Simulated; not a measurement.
Phonons of Cu$_{3}$Au (Cu3Au type) at Γ, X = (0.5, 0.0, 0.0), M = (0.5, 0.5, 0.0), R = (0.5, 0.5, 0.5).

Cu3Au (Cu3Au type)

```
CELL_PARAMETERS angstrom
      3.73477     0.00000     0.00000
      0.00000     3.73477     0.00000
      0.00000     0.00000     3.73477
ATOMIC_POSITIONS crystal
  Cu 0.00000 0.50000 0.50000
  Cu 0.50000 0.50000 0.00000
  Cu 0.50000 0.00000 0.50000
  Au 0.00000 0.00000 0.00000
```

These are r2SCAN (plane waves to 500 eV, PAW, scalar-relativistic) values and carry that method's errors. Harmonic phonons by density-functional perturbation theory on a 14×14×14 k mesh, in cm⁻¹ and rounded to 5; i marks imaginary ones, q is in fractions of the reciprocal vectors of the cell shown, and the three acoustic modes at Γ are left out. Cu3Au is run without spin polarisation. Cu3Au was relaxed with its symmetry unable to fall. Spin-orbit coupling is left out, though Au is heavy.

| q | wavenumbers (cm⁻¹) |
|---|---|
| Γ | 120 (×3), 170 (×3), 215 (×3) |
| X = (0.5, 0.0, 0.0) | 80 (×2), 110 (×2), 110, 135, 175, 180 (×2), 190, 190 (×2) |
| M = (0.5, 0.5, 0.0) | 80, 80 (×2), 110, 120, 145, 155, 170 (×2), 200 (×2), 210 |
| R = (0.5, 0.5, 0.5) | 70 (×3), 80 (×2), 140 (×3), 180, 230 (×3) |

The structure shows no imaginary mode at these points (lowest 70 cm⁻¹ at R = (0.5, 0.5, 0.5)); other wave vectors were not tested.

Highest mode: 230 cm⁻¹ at R = (0.5, 0.5, 0.5).
